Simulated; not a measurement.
C (P6_3/mmc), relaxed and computed with several functionals (plane waves, PAW).

```tsv
functional	a (Å)	c (Å)	V (Å³/atom)	gap (eV)	B₀ by P(V) fit (GPa)	electron conductivity mass (mₑ)
r²SCAN	___	___	___	___	___	___
PBEsol	4.436	2.519	7.15	2.24	326	0.20
PBE	4.457	2.530	7.25	2.27	315	0.20
```

Q: Complete the blanks.

A: 
- r²SCAN, a (Å): 4.436
- r²SCAN, c (Å): 2.522
- r²SCAN, V (Å³/atom): 7.16
- r²SCAN, gap (eV): 2.44
- r²SCAN, B₀ by P(V) fit (GPa): 329
- r²SCAN, electron conductivity mass (mₑ): 0.19

Built on a structure type that need not be the filed one of that space group: C, P6_3/mmc (C on 6h). Not the usual ambient phase: C, P6_3/mmc (C on 6h). All cells were relaxed under the symmetry of their starts (and spin orders); stability against distortions was not tested throughout.

Potentials: the earlier of the program's two PAW sets. The files were generated under PBE; for other functionals the program regenerates the frozen cores, and for LDA and PBEsol the local potential too.

The program is a plane-wave DFT code.
